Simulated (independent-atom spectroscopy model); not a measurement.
Simulated without chemical shifts from Dirac-Slater cross sections, dipole angular factors and TPP-2M paths; analyser transmission is flat. The TPP-2M gap parameter is set to 0, which shortens the paths if the solid is an insulator. The tabulated P 2p energy lies about 5 eV above that of elemental phosphorus, near the values of phosphates. At this photon energy non-dipole terms are ignored and TPP-2M is extrapolated. Listed are full shells bound by more than 14 eV, with kinetic energy above 150 eV and area above 1 % of the strongest (a doublet is listed only if both partners pass the cuts on binding and kinetic energy, and then whole if its stronger partner passes 1 %); Auger lines and the 2s levels of N, O and F are left out, and shallow levels are bands in real solids. Conditions: photon energy 2984.3 eV, 54.7° between source and analyser; density 17.782 g/cm³.

**Question.** Every element of the compound shows at least one peak. Which elements are present, and in what ratio?

```
binding energy (eV)  relative intensity
               51.7                 4.6
               65.3                 2.3
               71.2                12.0
               73.5                 1.1
               74.5                 9.6
               94.6                0.53
              101.7                 2.1
              117.8                 3.4
              122.2                 2.7
              314.6                35.6
              331.6                25.5
              385.0                 8.2
              405.7                 5.8
              519.4                23.8
              609.1                10.8
              609.5                 5.1
              720.5                 2.2
              725.4                 8.3
              846.2                 1.7
             2122.0               100.0
             2145.5                 4.5
             2202.0                66.5
             2389.0                18.2
             2485.0                11.5
```

In this model the signal per atom, relative to the largest, is 1.00 for the peak at 2122.0, 0.910 for the peak at 2389.0, 0.226 for the peak at 2145.5.

**Answer.** TlPPt₅. Assignments: 51.7 Pt 5p3/2, 65.3 Pt 5p1/2, 71.2 Pt 4f7/2, 73.5 Tl 5p3/2, 74.5 Pt 4f5/2, 94.6 Tl 5p1/2, 101.7 Pt 5s, 117.8 Tl 4f7/2, 122.2 Tl 4f5/2, 314.6 Pt 4d5/2, 331.6 Pt 4d3/2, 385.0 Tl 4d5/2, 405.7 Tl 4d3/2, 519.4 Pt 4p3/2, 609.1 Pt 4p1/2, 609.5 Tl 4p3/2, 720.5 Tl 4p1/2, 725.4 Pt 4s, 846.2 Tl 4s, 2122.0 Pt 3d5/2, 2145.5 P 1s, 2202.0 Pt 3d3/2, 2389.0 Tl 3d5/2, 2485.0 Tl 3d3/2. Intensity over signal per atom gives Pt 100.0/1.00 ≈ 100, Tl 18.2/0.910 ≈ 20, P 4.5/0.226 ≈ 20, in the ratio 5 : 1 : 1.
